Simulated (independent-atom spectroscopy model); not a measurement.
## Li₂Ti₂V₃O₁₀: X-ray fluorescence

Material: Li₂Ti₂V₃O₁₀, density 3.614 g/cm³ (from a DFT-relaxed cell). Simulated primary fluorescence of a thick homogeneous sample (Sherman equation, xraylib cascade cross sections); no secondary enhancement or detector response. Only a fixed set of main lines is modelled (Kα, Kβ; from Sc Lℓ, Lη, Lα, Lβ1-4,6,15, Lγ1-3; from Gd Mα and Mβ, which are rough), and Siegbahn partners within 80 eV are merged at their weighted mean. Lines under 1 keV or 0.3 % are left out.

Conditions: 8.048 keV photons, incidence 30°, take-off 60° from the surface.

```
energy (keV)  assignment  relative intensity  depth (μm)
       4.509    Ti Kα1,2                47.2         7.6
       4.932    Ti Kβ1,3                 6.6         8.1
       4.950     V Kα1,2               100.0         8.1
       5.427     V Kβ1,3                 9.8         6.0
```

The depth is the 1/e sampling depth of each line in this geometry.

No peak is listed for Li, O: its lines are not excited, lie outside the range or fall under the cut.
